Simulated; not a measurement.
According to PBEsol (plane waves, PAW), CdTe in the wurtzite structure (P6_3mc) relaxes to a = 4.583 Å, c = 7.515 Å. Cd has 4 nearest neighbours from 2.81 Å (tetrahedral); Te has 4 nearest neighbours from 2.81 Å (tetrahedral). Against the elements it lies at -0.38 eV/atom, with no fitted shifts.

The Kohn–Sham gap is 0.69 eV (direct). The valence maximum lies at Γ and the conduction minimum at Γ. The screened hybrid HSE06 puts the gap at 1.66 eV. Gap from PBEsol with spin–orbit coupling: 0.41 eV. The electron mass is 0.056, 0.060, 0.060 mₑ (principal values).

The bulk modulus is 41.1 GPa. The relaxed-ion elastic constants in GPa are C11 = 60.4, C12 = 34.1, C13 = 27.7, C33 = 70.3, C44 = 11.5. The elastic constants imply a Debye temperature near 158 K.

The workflow started from a Materials Project entry (that database holds measured and hypothetical structures alike); the Crystallography Open Database copy checked does not list it. It is not the phase usual at ambient conditions (space group No. 216). Symmetry was held in the PBEsol relaxation; whether a distortion lowers the energy is not shown. The references are the lowest solids computed at this level, not always the standard phases. Scalar-relativistic: spin–orbit coupling is off unless named, which matters more the heavier the elements.

Potentials: the earlier of the program's two PAW sets. The files were generated under PBE; for other functionals the program regenerates the frozen cores, and for LDA and PBEsol the local potential too.
